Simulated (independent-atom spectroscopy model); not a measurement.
# X-ray reflectivity of GaP / Si

Calculated: specular X-ray reflectivity by Parratt recursion with Névot-Croce roughness and Henke factors; no beam divergence or background; θ is the grazing angle of incidence, not 2θ. Photon energy 8047.8 eV; layers from the top.

```
layer  density (g/cm³)  thickness (nm)  roughness of its top (nm)
  GaP             4.09             6.6                       0.87
   Si             2.33       substrate                       0.98
```

(θ (°), log₁₀ R): (0.100, -0.01), (0.150, -0.02), (0.200, -0.03), (0.250, -0.44), (0.300, -0.79), (0.350, -1.09), (0.400, -1.38), (0.450, -1.67), (0.500, -1.98), (0.550, -2.32), (0.600, -2.68), (0.650, -3.06), (0.700, -3.38), (0.750, -3.55), (0.800, -3.59), (0.850, -3.60), (0.900, -3.64), (0.950, -3.71), (1.000, -3.82), (1.050, -3.97), (1.100, -4.15), (1.150, -4.37), (1.200, -4.62), (1.250, -4.89), (1.300, -5.15), (1.350, -5.37), (1.400, -5.50), (1.450, -5.58), (1.500, -5.63), (1.550, -5.70), (1.600, -5.80), (1.650, -5.92), (1.700, -6.08), (1.750, -6.27), (1.800, -6.48), (1.850, -6.71), (1.900, -6.96), (1.950, -7.20), (2.000, -7.41), (2.050, -7.58)

The reflectivity stays below one half from 0.25° on. Away from its ends the grid shows no minima deeper than 0.02 in log₁₀ R, and log₁₀ R is -7.6 at 2.05°.
